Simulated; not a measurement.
Input:

AgF$_{2}$:
```cif
data_Ag4F8
_chemical_formula_sum 'Ag4 F8'
_space_group_name_H-M_alt 'P 1'
_space_group_IT_number 1
_cell_length_a 5.12935
_cell_length_b 5.61186
_cell_length_c 5.73789
_cell_angle_alpha 90.000
_cell_angle_beta 90.000
_cell_angle_gamma 90.000
loop_
_space_group_symop_operation_xyz
  'x, y, z'
loop_
_atom_site_label
_atom_site_type_symbol
_atom_site_fract_x
_atom_site_fract_y
_atom_site_fract_z
_atom_site_occupancy
Ag1 Ag 0.50000 0.00000 0.50000 1
Ag2 Ag 0.50000 0.50000 0.00000 1
Ag3 Ag 0.00000 0.50000 0.50000 1
Ag4 Ag 0.00000 0.00000 0.00000 1
F1 F 0.68467 0.30414 0.63068 1
F2 F 0.31533 0.69586 0.36932 1
F3 F 0.31533 0.80414 0.86932 1
F4 F 0.68467 0.19586 0.13068 1
F5 F 0.18467 0.19586 0.36932 1
F6 F 0.81533 0.80414 0.63068 1
F7 F 0.81533 0.69586 0.13068 1
F8 F 0.18467 0.30414 0.86932 1
```
The run is spin-polarised and antiferromagnetic.

This is the r²SCAN+D4-relaxed structure.

Q: All from plane-wave PAW r²SCAN+D4, unless another level is named. Give the Bader charges.

A: Ag +1.29, F -0.64 e.

Space group Pbca. The workflow started from a Materials Project entry (that database holds measured and hypothetical structures alike); the Crystallography Open Database files this formula in space group No. 61, but the cells were not matched. Whether it is the stable phase at ambient conditions was not checked. The r²SCAN+D4 relaxation kept the symmetry of its start, as lowered by the spin order; whether a distortion lowers the energy is not shown. Spin order of the final state: antiferromagnetic, which a start set as ferromagnetic also ended in; not a proven ground state. Other orbital occupations within this spin state were not tried. No Hubbard U is applied.

Potentials: the earlier of the program's two PAW sets. The files were generated under PBE; for other functionals the program regenerates the frozen cores, and for LDA and PBEsol the local potential too.
